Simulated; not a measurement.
Simulated powder pattern, Fe Kα, λ = 1.93735 Å (kinematic, ideal powder, no thermal factors, no anomalous dispersion; the 30 strongest lines at most, above 1 %, up to 2θ = 90°):

```
2θ (°)  d (Å)  I/Imax (%)
------  -----  ----------
28.12   3.988          75
43.67   2.605         100
44.55   2.556          86
56.11   2.060          25
58.13   1.994         2.5
60.13   1.933         1.2
62.55   1.866         6.9
64.38   1.818          15
65.27   1.796         3.6
71.67   1.655         6.7
87.90   1.396         5.1
```

The pattern belongs to a structure relaxed with DFT-PBE+D3(BJ) with PAW potentials.

The compound is O.

Q: Give the crystal system and the lattice parameters.

A: monoclinic, C2/m; a = 4.124 Å, b = 3.637 Å, c = 4.407 Å, β = 115.2°.

The cell was relaxed with PBE+D3(BJ) under the symmetry of its start, as lowered by the spin order. The final state is antiferromagnetic, chosen from 5 collinear starts compared on coarse meshes (ties went to the first, and starts can fall back to one state), not a proven ground state. Textbook magnetic order: antiferromagnetic. The substance is a gas or liquid at ambient conditions; this is its low-temperature solid. No Hubbard U is applied.

Potentials: the later of the program's two PAW sets.
